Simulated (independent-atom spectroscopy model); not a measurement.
## Er₂InAu₂: ion backscattering

Material: Er₂InAu₂, density 12.366 g/cm³ (from a DFT-relaxed cell). Calculated for a thin film: kinematic factor at the mean atomic weight, Rutherford cross section in the laboratory frame with L'Ecuyer screening, area = atoms × cross section. Energy loss, isotope splitting and nuclear resonances are left out, resolution is ideal, and atoms about as light as the ion give no peak.

Conditions: 2 MeV ⁷Li ions, scattering angle 160°.

| energy (keV) | assignment | relative intensity | kinematic factor | cross section (b/sr) |
| --- | --- | --- | --- | --- |
| 1577 | In | 19.4 | 0.7887 | 7.29 |
| 1699 | Er | 74.4 | 0.8497 | 14.0 |
| 1742 | Au | 100.0 | 0.8709 | 18.8 |
